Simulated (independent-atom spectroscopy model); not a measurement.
X-ray reflectivity of MoS₂ / V / Zr / Al₂O₃

Model calculation of the specular X-ray reflectivity by Parratt recursion with Névot-Croce roughness and Henke factors; no beam divergence or background; θ is the grazing angle of incidence, not 2θ. Photon energy 6930.3 eV; layers from the top.

| layer | density (g/cm³) | thickness (nm) | roughness of its top (nm) |
| --- | --- | --- | --- |
| MoS₂ | 4.6 | 8.67 | 0.87 |
| V | 5.93 | 16 | 0.25 |
| Zr | 6.07 | 8.59 | 0.27 |
| Al₂O₃ | 3.95 | substrate | 0.17 |

```csv
θ (°),log₁₀ R
0.08,-0.01
0.11,-0.02
0.14,-0.03
0.17,-0.03
0.2,-0.04
0.23,-0.05
0.26,-0.07
0.29,-0.09
0.32,-0.12
0.35,-0.19
0.38,-0.40
0.41,-1.03
0.44,-1.38
0.47,-1.95
0.5,-2.15
0.53,-1.75
0.56,-1.92
0.59,-2.34
0.62,-2.12
0.65,-1.93
0.68,-2.04
0.71,-2.38
0.74,-2.60
0.77,-2.48
0.8,-2.49
0.83,-2.77
0.86,-3.30
0.89,-3.35
0.92,-3.16
0.95,-3.32
0.98,-4.10
1.01,-4.24
1.04,-3.46
1.07,-3.33
1.1,-3.58
1.13,-4.24
1.16,-3.91
1.19,-3.47
1.22,-3.39
1.25,-3.57
1.28,-4.04
1.31,-4.32
1.34,-3.98
1.37,-3.87
1.4,-4.06
1.43,-4.67
1.46,-6.44
1.49,-4.81
1.52,-4.63
1.55,-4.89
```

The reflectivity stays below one half from 0.38° on. Away from its ends the grid shows 8 minima deeper than 0.02 in log₁₀ R, and log₁₀ R is -4.9 at 1.55°.
